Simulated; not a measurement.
Task: BAsO4 in space group I-4 (No. 82; B on 2d, As on 2a, O on 8g) is relaxed with PBE (plane waves, PAW). What lattice parameters of the conventional cell result?

Result: a = 4.576 Å, c = 6.863 Å.

Task: Give the free coordinates with the occupied sites.

Result: In one choice of origin and axes:

| atom | site | symmetry | x | y | z |
|---|---|---|---|---|---|
| B | 2d | -4.. | 0.5000 | 0.0000 | 0.2500 |
| As | 2a | -4.. | 0.0000 | 0.0000 | 0.0000 |
| O | 8g | 1 | 0.3461 | 0.2238 | 0.3670 |

Task: Is it a metal or does it have a gap at this level?

Result: A gap of 4.45 eV, indirect.

The workflow started from a Materials Project entry (that database holds measured and hypothetical structures alike); the Crystallography Open Database files this formula in space group No. 82, but the cells were not matched. Whether it is the stable phase at ambient conditions was not checked. The cell was relaxed with PBE under the symmetry of its start; its stability against distortions is not shown here. Spin–orbit coupling is left out wherever it is not named.

Potentials: the earlier of the program's two PAW sets.
